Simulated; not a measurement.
**Question.** Each is relaxed and computed with plane-wave PAW r²SCAN. Which is the only metal?
(A) HfSiO4, I4_1/amd (Hf on 4a, Si on 4b, O on 16h)
(B) GaGeTe, R-3m (Ga on 6c, Ge on 6c, Te on 6c)
(C) ZnGeO3, R-3 (Zn on 6c, Ge on 6c, O on 18f)
(D) Hf3Ge2, P4/mbm (Hf on 2a, Hf on 4h, Ge on 4g)

**Answer.** D, Hf3Ge2, P4/mbm (Hf on 2a, Hf on 4h, Ge on 4g). Hf3Ge2: metal; GaGeTe: gap 0.60 eV (direct); ZnGeO3: gap 3.19 eV (indirect); HfSiO4: gap 6.00 eV (indirect). Standing as an ambient phase not checked: Hf3Ge2, P4/mbm (Hf on 2a, Hf on 4h, Ge on 4g); GaGeTe, R-3m (Ga on 6c, Ge on 6c, Te on 6c); ZnGeO3, R-3 (Zn on 6c, Ge on 6c, O on 18f). Weakly bound layers, chains or molecules computed without a dispersion correction, so cells and soft constants are ill determined: GaGeTe, R-3m (Ga on 6c, Ge on 6c, Te on 6c). All cells were relaxed under the symmetry of their starts (and spin orders); stability against distortions was not tested throughout. Rows with no word on spin ran without spin polarisation. Scalar-relativistic: spin–orbit coupling is off unless named, which matters more the heavier the elements.

Potentials: the later of the program's two PAW sets.
